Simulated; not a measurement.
Values for one crystal, relaxed and computed with PBEsol (plane waves, PAW); other levels are named.

- Volume per atom: 14.56 Å³
- Band gap: 2.84 eV (direct)
- Static dielectric constant ε0 (ions relaxed, cell fixed): 4.66
- Valence-band maximum: at Γ
- Elastic constants (relaxed ions, GPa): C11 = 187, C12 = 51.8, C44 = 19.7
- Formation energy from the elements (no fitted shifts): -2.54 eV/atom
- Mechanical stability: stable (all eigenvalues of C positive)

Problem. Which compound is it?
A. MgH2, rutile
B. MgO, Pm-3n (Mg on 6c, O on 6d)
C. Sr3BiN, anti-perovskite
D. MnF2, rutile

Solution. B, MgO, Pm-3n (Mg on 6c, O on 6d)

The first step of the workflow began from a Materials Project structure, measured or hypothetical; the Crystallography Open Database copy checked does not list it. It is not the phase usual at ambient conditions (space group No. 225). The PBEsol relaxation kept the symmetry of its start; phonons on a q-mesh show no instability. The references are the lowest solids computed at this level, not always the standard phases (solids in place of the gases).

Potentials: the later of the program's two PAW sets.
